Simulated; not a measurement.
According to the unnamed program at the PBE level (PAW), TaS2 in the trigonal phase (R3m; Ta on 3a, S on 3a, S on 3a) relaxes to a = 3.341 Å, c = 20.956 Å. Ta has 6 nearest neighbours from 2.48 Å (trigonal prismatic); S on 3a has 3 nearest neighbours from 2.48 Å (trigonal pyramidal); S on 3a has 3 nearest neighbours from 2.48 Å (trigonal pyramidal). Against the elements it lies at -1.07 eV/atom, with no fitted shifts.

Electronic character: metallic (no gap).

The workflow started from a Materials Project entry (that database holds measured and hypothetical structures alike); the Crystallography Open Database copy checked does not list it. It is not the phase usual at ambient conditions (space group No. 164). The cell was relaxed with PBE under the symmetry of its start; whether a distortion lowers the energy is not shown. No spin polarisation was allowed. A crystal of weakly bound layers computed without a dispersion correction: the cell and the soft elastic constants depend strongly on that. With an odd number of electrons in the cell and no spin polarisation, the count alone makes it a metal. The references are the lowest solids computed at this level, not always the standard phases. Spin–orbit coupling is left out wherever it is not named.

Potentials: the earlier of the program's two PAW sets.
